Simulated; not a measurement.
CdSiN2:
```
CdSiN2
1.0
    1.46070     0.84334     5.54204
   -1.46070     0.84334     5.54204
    0.00000    -1.68667     5.54204
Cd Si N
1 1 2
Direct
  0.00000   0.00000   0.00000
  0.50000   0.50000   0.50000
  0.77447   0.77447   0.77447
  0.22553   0.22553   0.22553
```

Relaxed with PBE. Special points in fractions of this cell's reciprocal vectors: Γ (0.000, 0.000, 0.000); T (0.500, 0.500, 0.500); H2 (0.818, 0.182, 0.500); H0 (0.500, -0.182, 0.182); L (0.500, 0.000, 0.000); S0 (0.341, -0.341, 0.000); S2 (0.659, 0.000, 0.341); F (0.500, 0.000, 0.500).

Question: List the band energies nearest the valence-band maximum at these points for PBE (plane waves, PAW).

Answer: In eV from the valence-band maximum; about four levels below and three above (degenerate sets whole), none deeper than 8.9 eV; points with the same levels are listed once.

```
k                     below           above
--  -----------------------  --------------
Γ   -1.27 -1.27 -0.72 -0.72  0.97 5.44 6.69
T   -1.46 -1.46 -0.55 -0.55  3.62 4.79 6.13
H2  -5.10 -3.89 -1.31 -1.30  4.14 4.81 5.92
L   -3.24 -3.11 -2.39 -1.18  3.47 4.31 4.95
S0  -5.12 -3.94 -1.33 -1.31  4.16 5.32 5.52
F   -3.63 -3.05 -0.66 -0.59  2.17 2.68 6.20
```

Space group R-3m. The start of the workflow was typed in or built on a structure type; neither database checked (COD, Materials Project) lists it. Its standing as an ambient phase is unchecked. The PBE relaxation kept the symmetry of its start; whether a distortion lowers the energy is not shown. Spin–orbit coupling is left out wherever it is not named.

Potentials: the earlier of the program's two PAW sets.
